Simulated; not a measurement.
**Settings compared: Ba2ZnCo2**

Run with:

```bash
dft run input.yaml --threads 1 --pin off --max-ram 2560MiB --backend cpu --events-out ev --progress --plain --runs-dir out
```

input.yaml:

```yaml
crystal:
  lattice:
    - [0.0, 4.25088, 0.0]
    - [4.25088, 0.0, 0.0]
    - [2.12544, 2.12544, -6.682952]
  atoms:
    - { symbol: Ba, position: [0.3443, 0.3443, 0.3114] }
    - { symbol: Ba, position: [0.6557, 0.6557, 0.6886] }
    - { symbol: Zn, position: [0.0, 0.0, 0.0] }
    - { symbol: Co, position: [0.1411, 0.1411, 0.7178] }
    - { symbol: Co, position: [0.8589, 0.8589, 0.2822] }
  symmetry: { tolerance: 0.0003 }
kpoints:
  mp_grid: { grid: [5, 5, 5], shift: [0, 0, 0] }
magnetization:
  spin_polarized: false
scf:
  occupations: { method: fermi_dirac, width: 0.0769 }
hamiltonian:
  pseudopotentials: { kind: paw }
  xc: pbe
basis:
  ecutwfc: 420
output:
  forces: true
  stress: true
  eigenvalues: true
  write_density: true
  write_potential: true
  elf: true
  volumetric_format: npy
```

Origin of the cell: a known structure type with other elements, at an estimated volume, so it need not be a known compound.

Output of this run (shortened):

```
SCF iter   1: F=—  HF=-25464.287822 eV  Δρ=1.02e-2  dr2=8.58e-2  defer=1
SCF iter   2: F=—  HF=-25464.284501 eV  Δρ=4.68e-3  dr2=1.89e-2  defer=1
SCF iter   3: F=—  HF=-25464.283267 eV  Δρ=9.64e-4  dr2=1.43e-3  defer=1
SCF iter   4: F=—  HF=-25464.283145 eV  Δρ=6.49e-4  dr2=4.59e-4  defer=1
SCF iter   5: F=—  HF=-25464.283108 eV  Δρ=2.32e-4  dr2=7.71e-5  defer=1
SCF iter   6: F=—  HF=-25464.283082 eV  Δρ=7.09e-5  dr2=1.14e-5  defer=1
SCF iter   7: F=—  HF=-25464.283086 eV  Δρ=3.76e-5  dr2=2.34e-6  defer=1
SCF iter   8: F=—  HF=-25464.283086 eV  Δρ=1.62e-5  dr2=3.28e-7  defer=1
SCF iter   9: F=—  HF=-25464.283086 eV  Δρ=1.24e-5  dr2=1.10e-7
SCF iter  10: F=-25464.283086 eV  HF=-25464.283086 eV  Δρ=5.42e-6  dr2=3.86e-8
SCF 1 converged in 10 iterations: F = -25464.283086 eV  dr2 = 3.86e-8
SCF converged after 10 iterations
Free energy (F): -25464.283086 eV
Harris-Foulkes:  -25464.283086 eV  (|F-HF|=2.63e-8)
Internal energy: -25464.128128 eV  (E = F + TS)
E sigma→0 (E₀):  -25464.205607 eV
Entropy (-TS):   -0.154958 eV (-30.992 meV/atom)
Fermi energy:    10.473362 eV
--- Per-component energies (eV) ---
  E_band       = -725.551889
  E_kinetic    = 1403.773918
  E_local      = -11509.605207  (includes V_loc(G=0)·N_el)
  E_nonlocal   = 1660.030175
  E_hartree    = 4969.896943
  E_xc         = -794.822945
  E_vxc        = -738.303784  (∫ρ·V_xc dr)
  E_paw        = -15328.602409  (= ΣΔE_a)
  E_vpaw       = -1481.217619  (= ΣTr[D̂ρ^β])
  E_aug_tail   = -0.000189  (compensation charges beyond the density's cutoff)
  E_ewald      = -5864.798414
  E_smearing   = -0.154958  (= −TS)
  Σ components = -25464.283086   (vs F -25464.283086, Δ=0.00e0)
--- Forces (eV/Å), atoms counted from 1 ---
  atom   1  Ba     0.000000     0.000000     0.885552
  atom   2  Ba     0.000000     0.000000    -0.885552
  atom   3  Zn     0.000000     0.000000     0.000000
  atom   4  Co     0.000000     0.000000     7.621484
  atom   5  Co     0.000000     0.000000    -7.621484
  max |Σ_I F_I| component: 8.88e-16 eV/Å
--- Stress (GPa, compression-positive) ---
        2.302474       0.000000       0.000000
        0.000000       2.302474       0.000000
        0.000000       0.000000      43.351666
  P = ⅓ Tr σ = 15.9855 GPa (159.855 kbar)
```

The same input was run again with these changes:

1. `scf.lower_state_search` default → light
2. `basis.ecutwfc` 420 → "14.7 Ry"; `hamiltonian.xc` pbe → lda; `kpoints.mp_grid.grid` [5, 5, 5] → [3, 3, 3]
3. `kpoints.mp_grid.grid` [5, 5, 5] → [6, 6, 6]; `basis.xc_grid` default → 3; `crystal.symmetry` { tolerance: 0.0003 } → { detect: false }
4. `scf.max_iter` default → "yes please"

```csv
run,end,SCF iterations,P (GPa),max force component (eV/Å),moment (μB),ΔE(σ→0) (meV/atom)
base,converged,10,15.99,7.621,–,0
1,converged,10,15.99,7.621,–,0.00
2,converged,13,8.14,5.527,–,–
3,converged,10,15.88,7.612,–,-1.19
4,input refused,0,–,–,–,–
```

Energies are compared only where functional, datasets, charge and starting cell are the same.

Not properties of the system: run 2 (too coarse or loose: `basis.ecutwfc` = "14.7 Ry", `kpoints.mp_grid.grid` = [3, 3, 3]).

Caveats of the base run: no spin polarisation, so a magnetic state may lie lower; the given cell is far from equilibrium, with atoms too close or a volume far off; the k mesh is coarse if the cell is a metal.

Run 2: the cutoff lies below the datasets' advice.

Time of the base run: 4.2 s of wall time on 1 CPU thread(s) of a shared host, from the program's own first density.
